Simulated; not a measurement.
Phonons of a relaxed structure of Ru by density-functional perturbation theory (low response-accuracy setting, no LO–TO term) at the zone centre. Calculation: r2SCAN (plane waves to 500 eV, PAW, scalar-relativistic). Γ-centred k-mesh 16×16×6, Fermi–Dirac smearing 0.05 eV. The values are rounded to 5 cm⁻¹; in metals and narrow-gap cells they move by 10 % and more with mesh and smearing.

```cif
data_Ru4
_chemical_formula_sum 'Ru4'
_space_group_name_H-M_alt 'P 1'
_space_group_IT_number 1
_cell_length_a 2.69041
_cell_length_b 2.69041
_cell_length_c 8.64222
_cell_angle_alpha 90.000
_cell_angle_beta 90.000
_cell_angle_gamma 120.000
loop_
_space_group_symop_operation_xyz
  'x, y, z'
loop_
_atom_site_label
_atom_site_type_symbol
_atom_site_fract_x
_atom_site_fract_y
_atom_site_fract_z
_atom_site_occupancy
Ru1 Ru 0.00000 0.00000 0.00000 1
Ru2 Ru 0.00000 0.00000 0.50000 1
Ru3 Ru 0.33333 0.66667 0.25000 1
Ru4 Ru 0.66667 0.33333 0.75000 1
```

Space group P6₃/mmc (No. 194), AFLOW prototype A_hP4_194_ac (A3', as in La).

```
q                wavenumbers (cm⁻¹; i marks imaginary)
-  ---------------------------------------------------
Γ  0 (×3), 105 (×2), 140 (×2), 155 (×2), 195, 215, 230
```

No instability shows at these points (nothing beyond 15i cm⁻¹, the threshold used here). Other wavevectors were not sampled, so this does not prove stability.

No spin polarisation in the result.

The cell whose phonons are given is a generated cell of Ru: the first start was made by placing the elements on the sites of a structure type, and the end was not matched to a known phase here, so it may be hypothetical. A known form of Ru has the same space group but another cell.
